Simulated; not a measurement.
Input:

Input:
```yaml
crystal:
  lattice:
    - [-3.1806768323, 3.1806768323, 6.2905837479]
    - [3.1806768323, -3.1806768323, 6.2905837479]
    - [3.1806768323, 3.1806768323, -6.2905837479]
  atoms:
    - { symbol: Cd, position: [0.0, 0.0, 0.0] }
    - { symbol: In, position: [0.5, 0.5, 0.0] }
    - { symbol: In, position: [0.25, 0.75, 0.5] }
    - { symbol: Te, position: [0.4088509932, 0.9039670732, 0.0405750239] }
    - { symbol: Te, position: [0.0960329268, 0.1366079507, 0.50488392] }
    - { symbol: Te, position: [0.8633920493, 0.3682759692, 0.9594249761] }
    - { symbol: Te, position: [0.6317240308, 0.5911490068, 0.49511608] }
kpoints:
  mp_grid: { grid: [6, 6, 6] }
  band_path:
    path:
      - [[0.0, 0.0, 0.0], [0.0, 0.0, 0.5], [0.25, 0.25, 0.25], [0.0, 0.5, 0.0], [0.0, 0.0, 0.0], [0.5, 0.5, -0.5], [0.3139141772, 0.6860858228, -0.3139141772]]  # Γ-X-P-N-Γ-M-S
      - [[-0.3139141772, 0.3139141772, 0.3139141772], [0.0, 0.0, 0.0]]  # S_0-Γ
      - [[0.0, 0.0, 0.5], [-0.1278283545, 0.1278283545, 0.5]]  # X-R
      - [[0.5, 0.5, -0.1278283545], [0.5, 0.5, -0.5]]  # G-M
      - [VBM, CBM]
    npoints: 12
hamiltonian:
  xc: r2scan
  pseudopotentials: { kind: paw }
scf:
  n_extra_bands: 14
  convergence: { dr2_threshold: 0.0000000001 }
  occupations: { method: fixed }
checkpoint: { write: static.run }
output:
  forces: true
  stress: true
  eigenvalues: true
  cutoff_correction: 700 eV
  dos:
    e_range: [-15.0, 12.0]
    de: 0.05
    nscf_kmesh: { grid: [9, 9, 9] }
    projected: { site_lists: { cell: [Cd, In, Te] } }
```

Output (shortened):

```
Pseudopotential: Cd, paw, valence charge 20
Pseudopotential: In, paw, valence charge 13
Pseudopotential: Te, paw, valence charge 16
Functional definition: r2SCAN
Crystal: 7 atoms, lattice volume = 254.560 Å³
Basis set: ecut = 500 eV, 6491 PW (Γ), exchange–correlation on 240×240×240 points (64 copies of the dense FFT grid, shifted against one another)
Bands: 69, of which v1, the nominal top of the filled ones, is band 55 counted from 1 (54 counted from 0)
Symmetry: 4 space group operations
Space group: I-4 (ITA 82), of the structure as read, at distance tolerance 6.3e-5 Å
k-points: 36 of 216 (time reversal used)
SCF iter   1: F=—  HF=-47474.675775 eV  |F-HF|=—  |Δ(HF+E_count)|=         —  Δρ=4.75e-3  dr2=3.65e-2  dr2_τ=2.34e-2  ethr=1.77e-3  ⟨swp⟩=5.0  Hψ=7800  notcnv=0  defer=432
preconditioner: auto → Resta (q_TF=auto, 2.372 Å⁻¹)
SCF iter   2: F=—  HF=-47474.694151 eV  |F-HF|=—  |Δ(HF+E_count)|=   1.84e-2  Δρ=2.20e-3  dr2=8.58e-3  dr2_τ=5.54e-4  ethr=3.31e-5  ⟨swp⟩=2.2  Hψ=4075  notcnv=0  defer=432
SCF iter   3: F=—  HF=-47474.695690 eV  |F-HF|=—  |Δ(HF+E_count)|=   1.54e-3  Δρ=5.08e-4  dr2=5.30e-4  dr2_τ=1.78e-5  ethr=7.80e-6  ⟨swp⟩=3.4  Hψ=4278  notcnv=0  defer=432
SCF iter   4: F=—  HF=-47474.695883 eV  |F-HF|=—  |Δ(HF+E_count)|=   1.92e-4  Δρ=1.04e-4  dr2=3.55e-5  dr2_τ=1.55e-6  ethr=4.82e-7  ⟨swp⟩=2.0  Hψ=3329  notcnv=0  defer=431
SCF iter   5: F=—  HF=-47474.695897 eV  |F-HF|=—  |Δ(HF+E_count)|=   1.41e-5  Δρ=3.29e-5  dr2=3.33e-6  dr2_τ=1.25e-7  ethr=3.23e-8  ⟨swp⟩=3.0  Hψ=4048  notcnv=0  defer=291
SCF iter   6: F=—  HF=-47474.695966 eV  |F-HF|=—  |Δ(HF+E_count)|=   6.89e-5  Δρ=1.07e-5  dr2=3.09e-7  dr2_τ=8.33e-9  ethr=3.02e-9  ⟨swp⟩=2.0  Hψ=4192  notcnv=0  defer=274
SCF iter   7: F=—  HF=-47474.695966 eV  |F-HF|=—  |Δ(HF+E_count)|=   1.21e-7  Δρ=4.64e-6  dr2=5.32e-8  dr2_τ=2.27e-9  ethr=2.81e-10  ⟨swp⟩=2.0  Hψ=4192  notcnv=0  defer=274
SCF iter   8: F=—  HF=-47474.695966 eV  |F-HF|=—  |Δ(HF+E_count)|=   1.06e-9  Δρ=1.11e-6  dr2=3.39e-9  dr2_τ=1.21e-10  ethr=4.84e-11  ⟨swp⟩=2.0  Hψ=4192  notcnv=0  defer=274
SCF iter  10: F=-47474.695966 eV  HF=-47474.695966 eV  |F-HF|=4.37e-11  |Δ(HF+E_count)|=  1.46e-10  Δρ=7.48e-8  dr2=2.28e-11  dr2_τ=4.81e-13  ethr=1.00e-12  ⟨swp⟩=14.9  Hψ=14424  notcnv=0
SCF 1 converged in 10 iterations: F = -47474.695966 eV  dr2 = 2.28e-11
NSCF: frozen V_eff on 36 k-points
NSCF: frozen V_eff on 36 k-points
NSCF: frozen V_eff on 32 k-points
NSCF: frozen V_eff on 6 k-points
NSCF: frozen V_eff on 5 k-points
NSCF: frozen V_eff on 3 k-points
NSCF: frozen V_eff on 3 k-points
NSCF: frozen V_eff on 3 k-points
NSCF: frozen V_eff on 125 k-points
NSCF: frozen V_eff on 105 k-points
SCF converged after 10 iterations
Free energy (F): -47474.695966 eV
Harris-Foulkes:  -47474.695966 eV  (|F-HF|=4.37e-11)
Internal energy: -47474.695966 eV  (E = F + TS)
E sigma→0 (E₀):  -47474.695966 eV
Estimated correction to a cutoff of 700 eV: -0.005964 eV
Fermi energy:    6.271819 eV
--- Per-component energies (eV) ---
  E_band       = -1904.460697
  E_kinetic    = 1709.611321
  E_local      = -12853.847836  (includes V_loc(G=0)·N_el)
  E_nonlocal   = -470.091624
  E_hartree    = 6654.936483
  E_xc         = -1028.413537
  E_vxc        = -902.481249  (∫ρ·V_xc dr)
  E_paw        = -31223.357824  (= ΣΔE_a)
  E_vpaw       = -2756.883649  (= ΣTr[D̂ρ^β])
  E_aug_tail   = -0.000130  (compensation charges beyond the density's cutoff)
  E_vtau       = 59.359283  (kinetic-family band-sum trace: ∫τ·v_τ [+ j·A + Jᵃ·Aᵃ] dr)
  E_ewald      = -10266.038562
  E_core_change = 2.505743  (= ΣΔE_core)
  E_smearing   =  0.000000  (= −TS)
  E_closure    = 0.000000  (closes the sum)
  Σ components = -47474.695966   (vs F -47474.695966, Δ=0.00e0)
  [band-id]    e_kinetic+e_local+e_nonlocal+2·e_hartree+e_vxc+e_vpaw+e_augmentation_tail+e_vtau = -1904.460917   (vs E_band -1904.460697, Δ=-2.21e-4)
--- Forces (eV/Å), atoms counted from 1 ---
  atom   1  Cd     0.00000000     0.00000000     0.00000000
  atom   2  In     0.00000000     0.00000000     0.00000000
  atom   3  In     0.00000000     0.00000000     0.00000000
  atom   4  Te     0.00075678     0.00062405     0.00122341
  atom   5  Te     0.00062405    -0.00075678    -0.00122341
  atom   6  Te    -0.00075678    -0.00062405     0.00122341
  atom   7  Te    -0.00062405     0.00075678    -0.00122341
  max |Σ_I F_I| component: 1.23e-17 eV/Å
--- Stress (GPa, compression-positive) ---
        0.001384       0.000000       0.000000
        0.000000       0.001384       0.000000
        0.000000       0.000000      -0.003368
  P = ⅓ Tr σ = -0.0002 GPa (-0.002 kbar)
--- Band table (eV; the first three rows and the last of 36) ---
  k-point 0: bands = ["-98.6239", "-58.7801", "-58.7717", "-58.7717", "-30.5975", "-30.5972", "-30.5964", "-30.5964", "-30.5930", "-30.5927", "-30.5927", "-30.5926", "-30.5234", "-30.5229", "-30.5227", "-30.5227", "-30.4984", "-30.4979", "-30.4975", …
  k-point 1: bands = ["-98.6239", "-58.7801", "-58.7717", "-58.7717", "-30.5974", "-30.5971", "-30.5965", "-30.5965", "-30.5930", "-30.5927", "-30.5927", "-30.5926", "-30.5233", "-30.5229", "-30.5227", "-30.5227", "-30.4984", "-30.4978", "-30.4975", …
  k-point 2: bands = ["-98.6239", "-58.7801", "-58.7717", "-58.7717", "-30.5971", "-30.5970", "-30.5967", "-30.5967", "-30.5930", "-30.5928", "-30.5927", "-30.5925", "-30.5232", "-30.5229", "-30.5228", "-30.5227", "-30.4984", "-30.4978", "-30.4976", …
  k-point 35: bands = ["-98.6239", "-58.7801", "-58.7717", "-58.7717", "-30.5974", "-30.5974", "-30.5964", "-30.5964", "-30.5930", "-30.5927", "-30.5927", "-30.5925", "-30.5233", "-30.5229", "-30.5227", "-30.5227", "-30.4986", "-30.4977", "-30.4975", …
```

Cost: around 14 core-minutes (rough) on shared cores.

The first step of the workflow began from a Materials Project structure, measured or hypothetical; the Crystallography Open Database files this formula in space group No. 82, but the cells were not matched. Its standing as an ambient phase is unchecked. Symmetry was held in the r²SCAN relaxation; its stability against distortions is not shown here. Spin–orbit coupling is left out wherever it is not named.

Potentials: the later of the program's two PAW sets.

The program is a plane-wave DFT code.
